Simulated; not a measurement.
Relaxed-ion elastic tensor of TaAs (CsCl type, Pm-3m) in GPa (Voigt order), plane-wave PAW PBEsol; density 13.23 g/cm³, 16.06 Å³ per atom.

```
380  102  102  0.0  0.0  0.0
102  380  102  0.0  0.0  0.0
102  102  380  0.0  0.0  0.0
0.0  0.0  0.0  128  0.0  0.0
0.0  0.0  0.0  0.0  128  0.0
0.0  0.0  0.0  0.0  0.0  128
```

Task: Is the crystal mechanically stable?

Result: Yes: the smallest eigenvalue of C is 128 GPa.

Task: Work out the Voigt, Reuss and Hill averages.

Result: K_V = 195, K_R = 195, K_H = 195; G_V = 132, G_R = 132, G_H = 132 GPa.

Task: Give Young's modulus, Poisson's ratio, Pugh's ratio and the universal anisotropy index.

Result: E = 9KG/(3K + G) = 324 GPa; ν = 0.22; K/G = 1.47 (brittle by the Pugh limit of 1.75); A_U = 5G_V/G_R + K_V/K_R − 6 = 0.01.

Task: Estimate the sound speeds and the Debye temperature.

Result: v_l = √((K + 4G/3)/ρ) = 5300 m/s, v_t = √(G/ρ) = 3160 m/s, mean 3500 m/s; Θ = (h/k)(3n/4πV)^(1/3) v_m = 413 K.

Task: Give the Zener ratio and Young's modulus along [100], [110] and [111].

Result: A = 2C44/(C11 − C12) = 0.92; 1/E = S11 − 2(S11 − S12 − S44/2)Γ with Γ = 0, 1/4, 1/3 gives 337, 320, 315 GPa.

The cell is a constructed one: a structure type filled with these elements; neither database checked (COD, Materials Project) lists it. It is not the phase usual at ambient conditions (space group No. 109). The PBEsol relaxation kept the symmetry of its start; of distortions, only those at the zone centre were tested. The run is not spin-polarised. As this level gives no gap, shear constants depend on the k-mesh and smearing (Fermi–Dirac, 0.1 eV here). Spin–orbit coupling is left out wherever it is not named.

Potentials: the earlier of the program's two PAW sets. The files were generated under PBE; for other functionals the program regenerates the frozen cores, and for LDA and PBEsol the local potential too.
